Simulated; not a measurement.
A geometry of TiO2 away from equilibrium: the start of the relaxation of a generated cell, TiO2 built in the cotunnite structure type. The numbers are results of PBEsol (plane waves to 420 eV, PAW, scalar-relativistic), not measurements. Γ-centred k-mesh 4×6×3 on the run's cell (coarser than for final values), Fermi–Dirac smearing 0.05 eV.

```xyz
12
Lattice="5.3106 0.0000 0.0000 0.0000 3.1598 0.0000 0.0000 0.0000 6.3035" Properties=species:S:1:pos:R:3:forces:R:3 pbc="T T T" free_energy=-14396.162 pressure_GPa=-11.6
Ti     3.9176     0.7900     3.7563    0.7163    0.0000    0.3120
Ti     1.2623     0.7900     5.6990    0.7163    0.0000   -0.3120
Ti     1.3930     2.3699     2.5472   -0.7163    0.0000   -0.3120
Ti     4.0483     2.3699     0.6045   -0.7163    0.0000    0.3120
O      3.3191     0.7900     5.8099    1.1814    0.0000   -0.4241
O      0.6638     0.7900     3.6453    1.1814    0.0000    0.4241
O      1.9915     2.3699     0.4936   -1.1814    0.0000    0.4241
O      4.6468     2.3699     2.6582   -1.1814    0.0000   -0.4241
O      2.7626     0.7900     2.1243   -0.0765    0.0000    1.3933
O      0.1073     0.7900     1.0275   -0.0765    0.0000   -1.3933
O      2.5480     2.3699     4.1792    0.0765    0.0000   -1.3933
O      5.2033     2.3699     5.2760    0.0765    0.0000    1.3933
```

Positions in Å, forces in eV/Å, free energy of the cell in eV (comparable only within this code, potentials and settings). Largest force: 1.40 eV/Å, on O9, O10, O11, O12 (atoms numbered as listed); the geometry lies 0.06 eV/atom above the end of its relaxation.

No spin polarisation in the result.

The run could not lose the symmetry of its start.

The first start was generated by placing the elements on the sites of a structure type. A measured structure of TiO2 has the same space group, Pnma (No. 62); the sites were not compared with it. Another known form has space group No. 61.
